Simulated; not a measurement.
Input file for the unnamed code:

Unnamed-code input:
```yaml
crystal:
  lattice:
    - [-1.5808747586, 1.5808747586, 1.5808747586]
    - [1.5808747586, -1.5808747586, 1.5808747586]
    - [1.5808747586, 1.5808747586, -1.5808747586]
  atoms:
    - { symbol: Mo, position: [0.0, 0.0, 0.0] }
kpoints:
  mp_grid: { grid: [18, 18, 18] }
basis: { xc_grid: 2 }
hamiltonian:
  xc: pbe
  pseudopotentials: { paw: { folder: ./paw }, kind: paw }
scf:
  occupations: { method: gaussian, width: 0.1 }
relax:
  f_tol: 0.01
  max_steps: 60
  cell: { stress_tol: 0.015 }
output: { eigenvalues: true }
```

Output (shortened):

```
Relaxation: its limit of steps is 60 (relax.max_steps)
Pseudopotentials: kind: paw
Pseudopotential: Mo, paw, valence charge 14
Functional definition: PBE
Crystal: 1 atoms, lattice volume = 15.803 Å³
Basis set: ecut = 420 eV, 321 PW (Γ), exchange–correlation on 40×40×40 points (8 copies of the dense FFT grid, shifted against one another)
Bands: 11, of which v1, the nominal top of the filled ones, is band 7 counted from 1 (6 counted from 0)
Symmetry: 48 space group operations
Space group: Im-3m (ITA 229), of the structure as read, at distance tolerance 2.5e-5 Å
k-points: 195 of 5832
Initial density: superposition of atomic densities (chi_scale 0.1, normalization cell)
Initial wavefunctions: pseudopotential atomic-orbital guess
Eigensolver: davidson
Functional: x = pbe(κ = 0.804, μ = 0.2195149727645171), c = pbe(β = 0.06672455060314922)
SCF iter   1: F=—  HF=-4956.687620 eV  |F-HF|=—  |Δ(HF+E_count)|=         —  Δρ=1.06e-1  dr2=1.81e0  ethr=3.10e-3  ⟨swp⟩=5.0  Hψ=11975  notcnv=0
all-band conjugate gradients solve this SCF's bands
preconditioner: auto → none
SCF iter   2: F=—  HF=-4956.061784 eV  |F-HF|=—  |Δ(HF+E_count)|=   6.26e-1  Δρ=3.18e-2  dr2=5.45e-2  ethr=3.10e-3  ⟨swp⟩=2.0  Hψ=5676  notcnv=0  defer=16
SCF iter   3: F=—  HF=-4956.056630 eV  |F-HF|=—  |Δ(HF+E_count)|=   5.15e-3  Δρ=1.36e-2  dr2=9.89e-3  ethr=3.89e-4  ⟨swp⟩=1.0  Hψ=2241  notcnv=0  defer=16
SCF iter   4: F=—  HF=-4956.056004 eV  |F-HF|=—  |Δ(HF+E_count)|=   6.26e-4  Δρ=4.94e-4  dr2=9.58e-6  ethr=7.06e-5  ⟨swp⟩=1.0  Hψ=2129  notcnv=0  defer=16
SCF iter   5: F=—  HF=-4956.056047 eV  |F-HF|=—  |Δ(HF+E_count)|=   4.29e-5  Δρ=1.22e-4  dr2=5.03e-7  ethr=6.84e-8  ⟨swp⟩=2.1  Hψ=3489  notcnv=0  defer=16
SCF iter   6: F=-4956.056046 eV  HF=-4956.056046 eV  |F-HF|=3.03e-8  |Δ(HF+E_count)|=   1.08e-7  Δρ=3.36e-5  dr2=5.17e-8  ethr=7.14e-10  ⟨swp⟩=5.3  Hψ=10504  notcnv=0
SCF 1 converged in 6 iterations: F = -4956.056046 eV  dr2 = 5.17e-8
relax step   1: F+E_penalty+E_count = -4956.05604637 eV  Δ(F+E_penalty+E_count) = +0.000e0 eV  max|allowed force component| = 0.000e0 eV/Å  Δτ_max = 0.0000 Å  P = -0.316 GPa  Ω = 15.803 Å³  (6 SCF iters, dr2 threshold 1.00e-7 eV, accepted)
density extrapolation: transplant  |δρ|_rms = 7.232e-2 e/Å³  SAD shift = 4.211e-3 e/Å³
Crystal: 1 atoms, lattice volume = 15.745 Å³
Initial density: handed on by an earlier stage of this run
Initial wavefunctions: those handed on with the density
iter 1 solved again at ethr=2.54e-8 eV; its pass at ethr=3.10e-3 eV (dr2=3.56e-6 eV) is discarded
SCF iter   1: F=—  HF=-4956.056002 eV  |F-HF|=—  |Δ(HF+E_count)|=         —  Δρ=2.27e-4  dr2=3.17e-6  ethr=2.54e-8  ⟨swp⟩=2.0  Hψ=14625  notcnv=0
preconditioner: auto → none
SCF iter   2: F=—  HF=-4956.056003 eV  |F-HF|=—  |Δ(HF+E_count)|=   6.74e-7  Δρ=1.14e-4  dr2=7.49e-7  ethr=2.26e-8  ⟨swp⟩=1.0  Hψ=2145  notcnv=0
SCF iter   3: F=-4956.056003 eV  HF=-4956.056003 eV  |F-HF|=1.28e-8  |Δ(HF+E_count)|=   3.60e-7  Δρ=1.10e-5  dr2=1.59e-8  ethr=7.14e-10  ⟨swp⟩=2.7  Hψ=7808  notcnv=0
SCF 2 converged in 3 iterations: F = -4956.056003 eV  dr2 = 1.59e-8
relax step   2: F+E_penalty+E_count = -4956.05600320 eV  Δ(F+E_penalty+E_count) = +4.317e-5 eV  max|allowed force component| = 0.000e0 eV/Å  Δτ_max = 0.0000 Å  P = +0.645 GPa  Ω = 15.745 Å³  energy of the carried Pulay correction = +1.586e-5 eV  (3 SCF iters, dr2 threshold 1.00e-7 eV, rejected (line search))
density extrapolation: transplant  |δρ|_rms = 7.243e-2 e/Å³  SAD shift = 2.826e-3 e/Å³
Crystal: 1 atoms, lattice volume = 15.784 Å³
iter 1 solved again at ethr=9.72e-9 eV; its pass at ethr=3.10e-3 eV (dr2=1.36e-6 eV) is discarded
SCF iter   1: F=—  HF=-4956.056070 eV  |F-HF|=—  |Δ(HF+E_count)|=         —  Δρ=1.44e-4  dr2=1.22e-6  ethr=9.72e-9  ⟨swp⟩=2.0  Hψ=14636  notcnv=0
preconditioner: auto → none
SCF iter   2: F=—  HF=-4956.056070 eV  |F-HF|=—  |Δ(HF+E_count)|=   2.62e-7  Δρ=7.30e-5  dr2=2.98e-7  ethr=8.74e-9  ⟨swp⟩=1.0  Hψ=2145  notcnv=0
SCF iter   3: F=—  HF=-4956.056071 eV  |F-HF|=—  |Δ(HF+E_count)|=   1.73e-7  Δρ=5.22e-6  dr2=3.14e-9  ethr=2.13e-9  ⟨swp⟩=1.9  Hψ=2979  notcnv=0
SCF iter   4: F=—  HF=-4956.056071 eV  |F-HF|=—  |Δ(HF+E_count)|=   1.22e-9  Δρ=1.72e-6  dr2=1.15e-10  ethr=2.24e-11  ⟨swp⟩=2.0  Hψ=3419  notcnv=0
SCF iter   5: F=—  HF=-4956.056071 eV  |F-HF|=—  |Δ(HF+E_count)|=  4.37e-11  Δρ=2.77e-7  dr2=6.56e-12  ethr=8.19e-13 (applied; sched 1.00e-12)  ⟨swp⟩=2.0  Hψ=3464  notcnv=0
SCF iter   6: F=-4956.056071 eV  HF=-4956.056071 eV  |F-HF|=0.00e0  |Δ(HF+E_count)|=  1.82e-12  Δρ=1.43e-8  dr2=1.10e-14  ethr=1.00e-12  ⟨swp⟩=4.4  Hψ=7164  notcnv=0
SCF 3 converged in 6 iterations: F = -4956.056071 eV  dr2 = 1.10e-14
relax step   3: F+E_penalty+E_count = -4956.05607050 eV  Δ(F+E_penalty+E_count) = -2.413e-5 eV  max|allowed force component| = 0.000e0 eV/Å  Δτ_max = 0.0000 Å  P = -0.001 GPa  Ω = 15.784 Å³  energy of the carried Pulay correction = +5.222e-6 eV  (6 SCF iters, accepted)
Crystal: 1 atoms, lattice volume = 15.784 Å³
Initial wavefunctions: pseudopotential atomic-orbital guess (no wavefunctions were taken with the density)
iter 1 solved again at ethr=1.35e-8 eV; its pass at ethr=3.10e-3 eV (dr2=1.88e-6 eV) is discarded
SCF iter   1: F=—  HF=-4956.056064 eV  |F-HF|=—  |Δ(HF+E_count)|=         —  Δρ=3.19e-6  dr2=2.61e-10  ethr=1.35e-8  ⟨swp⟩=3.2  Hψ=18920  notcnv=0
preconditioner: auto → none
SCF iter   2: F=—  HF=-4956.056064 eV  |F-HF|=—  |Δ(HF+E_count)|=   1.73e-7  Δρ=1.49e-6  dr2=5.12e-11  ethr=1.87e-12  ⟨swp⟩=2.1  Hψ=3546  notcnv=0
SCF iter   3: F=—  HF=-4956.056064 eV  |F-HF|=—  |Δ(HF+E_count)|=  4.46e-11  Δρ=1.90e-7  dr2=2.68e-12  ethr=3.66e-13 (applied; sched 1.00e-12)  ⟨swp⟩=2.5  Hψ=3583  notcnv=0
SCF iter   4: F=-4956.056064 eV  HF=-4956.056064 eV  |F-HF|=2.73e-12  |Δ(HF+E_count)|=  9.09e-13  Δρ=5.54e-8  dr2=1.18e-13  ethr=1.00e-12  ⟨swp⟩=4.1  Hψ=7110  notcnv=0
SCF 4 converged in 4 iterations: F = -4956.056064 eV  dr2 = 1.18e-13
relax step   4: F+E_penalty+E_count = -4956.05606381 eV  Δ(F+E_penalty+E_count) = +6.697e-6 eV  max|allowed force component| = 0.000e0 eV/Å  Δτ_max = 0.0000 Å  P = -0.001 GPa  Ω = 15.784 Å³  stress off target by 7.83e-4 GPa  SCF on the basis re-selected at this cell (its energy is not comparable with the rows above)  (4 SCF iters)
basis re-selected at this cell: Δ(F+E_penalty+E_count) = +6.697e-6 eV, ΔP = +0.000 GPa vs the last step
SCF converged after 4 iterations
Stability not checked (too_few_readings)
Free energy (F): -4956.056064 eV
Harris-Foulkes:  -4956.056064 eV  (|F-HF|=2.73e-12)
Internal energy: -4956.053383 eV  (E = F + TS)
E sigma→0 (E₀):  -4956.054723 eV
Entropy (-TS):   -0.002681 eV (-2.681 meV/atom)
Fermi energy:    20.858484 eV
--- Per-component energies (eV) ---
  E_band       = -58.419435
  E_kinetic    = 421.900504
  E_local      = -777.122779  (includes V_loc(G=0)·N_el)
  E_nonlocal   = 147.990757
  E_hartree    = 264.104351
  E_xc         = -176.250473
  E_vxc        = -219.737987  (∫ρ·V_xc dr)
  E_paw        = -3211.741283  (= ΣΔE_a)
  E_vpaw       = -159.658682  (= ΣTr[D̂ρ^β])
  E_aug_tail   = 0.000049  (compensation charges beyond the density's cutoff)
  E_ewald      = -1624.934508
  E_smearing   = -0.002681  (= −TS)
  E_closure    = 0.000000  (closes the sum)
  Σ components = -4956.056064   (vs F -4956.056064, Δ=0.00e0)
  [band-id]    e_kinetic+e_local+e_nonlocal+2·e_hartree+e_vxc+e_vpaw+e_augmentation_tail = -58.419436   (vs E_band -58.419435, Δ=-1.49e-6)
--- Forces (eV/Å), atoms counted from 1 ---
  atom   1  Mo     0.00000000     0.00000000     0.00000000
  max |Σ_I F_I| component: 0.0 eV/Å
--- Stress (GPa, compression-positive) ---
       -0.000783       0.000000       0.000000
        0.000000      -0.000783       0.000000
        0.000000       0.000000      -0.000783
  P = ⅓ Tr σ = -0.0008 GPa (-0.008 kbar)
  The stress holds the Pulay correction. Without it, at fixed plane waves, as pw.x and ABINIT print it: P = -0.0446 GPa
  The stress includes an estimate of the error left by incomplete SCF convergence (largest component 0.0000 GPa).
--- Band table (eV; the first three rows and the last of 195) ---
  k-point 0: bands = ["-40.4431", "-13.7211", "-13.7211", "-13.7211", "13.6448", "19.4948", "19.4948", "19.4948", "22.4823", "22.4823", "35.5245"]
  k-point 1: bands = ["-40.4356", "-13.7650", "-13.7347", "-13.7214", "13.7803", "19.4186", "19.4829", "19.6215", "22.3689", "22.4844", "35.6250"]
  k-point 2: bands = ["-40.4139", "-13.8901", "-13.7735", "-13.7223", "14.1674", "19.2068", "19.4300", "19.9964", "22.1185", "22.4956", "35.8651"]
  k-point 194: bands = ["-40.0099", "-14.6579", "-14.6579", "-14.6579", "15.4799", "15.4799", "24.7613", "24.7613", "24.7613", "29.8240", "29.8240"]
  band table: 11 of 11 bands, residual norms ≤ 1.0e-3 eV
--- Relaxed structure (3 steps of the walk, 2 accepted, 1 SCFs on fresh bases) ---
  F+E_penalty+E_count = -4956.05606381 eV   max|allowed force component| = 0.000e0 eV/Å   (the final SCF, on the basis selected at the relaxed cell)
to start a new deck from the relaxed geometry:
  cell:  # Å, volume = 15.7843 Å³
    - [-1.5802359359479774, 1.5802359359479774, 1.5802359359479774]
    - [1.5802359359479774, -1.5802359359479774, 1.5802359359479774]
    - [1.5802359359479774, 1.5802359359479774, -1.5802359359479774]
  atoms:
    - { symbol: Mo, position: [0.0, 0.0, 0.0] }
```

Cost: around 9 core-seconds (rough) on shared cores.

The cell was relaxed with PBE under the symmetry of its start. No spin polarisation was allowed. Scalar-relativistic: spin–orbit coupling is off unless named, which matters more the heavier the elements.

Potentials: the earlier of the program's two PAW sets.

The unnamed code is a plane-wave DFT program.
